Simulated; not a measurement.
### Question
Each is relaxed and computed without spin polarisation, with DFT-r²SCAN with PAW potentials. Which is the only metal?
(A) Cs2KCoF6, Fm-3m (K on 4b, Cs on 8c, Co on 4a, F on 24e)
(B) Ca2Si, fluorite or antifluorite type
(C) Zr6Zn23Si, Fm-3m (Pearson symbol cF120)
(D) ZnCu2SiTe4, I-42m (Zn on 2a, Si on 2b, Cu on 4d, Te on 8i)

### Answer
C, Zr6Zn23Si, Fm-3m (Pearson symbol cF120). Zr6Zn23Si: metal; ZnCu2SiTe4: gap 0.50 eV (indirect); Ca2Si: gap 0.78 eV; Cs2KCoF6: gap 2.64 eV. This last gap belongs to closed-shell, low-spin Co³⁺, which the run without spin polarisation imposes; Co³⁺ surrounded by fluoride is normally high-spin, and that state was not computed here. Standing as an ambient phase not checked: Zr6Zn23Si, Fm-3m (Pearson symbol cF120); ZnCu2SiTe4, I-42m (Zn on 2a, Si on 2b, Cu on 4d, Te on 8i); Ca2Si, fluorite or antifluorite type; Cs2KCoF6, Fm-3m (K on 4b, Cs on 8c, Co on 4a, F on 24e). All cells were relaxed under the symmetry of their starts (and spin orders); stability against distortions was not tested throughout. Rows with no word on spin ran without spin polarisation. Spin–orbit coupling is left out wherever it is not named.

Potentials: the later of the program's two PAW sets.
